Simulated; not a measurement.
With r²SCAN (plane waves, PAW), LaSb in the rock salt structure (Fm-3m) relaxes to a = 6.564 Å. La has 6 nearest neighbours from 3.28 Å (octahedral); Sb has 6 nearest neighbours from 3.28 Å (octahedral). Its formation energy from the elements is -1.53 eV/atom, with no fitted shifts.

Electronic character: metallic (no gap). Gap from r²SCAN with spin–orbit coupling: none (metallic).

The bulk modulus is 55.0 GPa. Bader charges are La +1.62, Sb -1.62 e.

The workflow started from an entry of the Crystallography Open Database (COD). Its standing as an ambient phase is unchecked. The cell was relaxed with r²SCAN under the symmetry of its start; whether a distortion lowers the energy is not shown. A small band overlap can be real or an error of a semilocal functional. The references are the lowest solids computed at this level, not always the standard phases. Scalar-relativistic: spin–orbit coupling is off unless named, which matters more the heavier the elements.

Potentials: the later of the program's two PAW sets.
